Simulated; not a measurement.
GeSe in a hypothetical Pnma structure, relaxed from an MnP-type start (not the layered Pnma phase known for GeSe):
```cif
data_Ge4Se4
_chemical_formula_sum 'Ge4 Se4'
_space_group_name_H-M_alt 'Pnma'
_space_group_IT_number 62
_space_group_name_Hall '-P 2ac 2n'
_cell_length_a 7.75790
_cell_length_b 3.83996
_cell_length_c 5.82884
_cell_angle_alpha 90.000
_cell_angle_beta 90.000
_cell_angle_gamma 90.000
loop_
_atom_site_label
_atom_site_type_symbol
_atom_site_symmetry_multiplicity
_atom_site_Wyckoff_symbol
_atom_site_fract_x
_atom_site_fract_y
_atom_site_fract_z
_atom_site_occupancy
Ge1 Ge 4 c 0.01141 0.75000 0.27520 1
Se1 Se 4 c 0.32047 0.25000 0.38912 1
```

Relaxed at zero pressure with plane-wave PAW PBEsol.

Problem. The volume is lowered by 3 % and shape and atoms relax at that volume. What pressure results, and how do the axes share the change?

Solution. 1.2 GPa; a -1.9 %, b 0.0 %, c -1.1 %; the energy rises by 2 meV/atom.

Problem. Give the new structure.

Solution. 
Space group Pnma (No. 62); a = 7.6072 Å, b = 3.8394 Å, c = 5.7669 Å, α = 90.00°, β = 90.00°, γ = 90.00°

| atom | site | symmetry | x | y | z |
|---|---|---|---|---|---|
| Ge | 4c | .m. | 0.0203 | 0.7500 | 0.2790 |
| Se | 4c | .m. | 0.3210 | 0.2500 | 0.3830 |

The phase is kept; no other phase was compared at this pressure.

The PBEsol relaxation kept the symmetry of its start. In the earlier relaxation to zero pressure, the volume grew by 33 % from the MnP-type start. Spin–orbit coupling is left out wherever it is not named.

Potentials: the later of the program's two PAW sets.
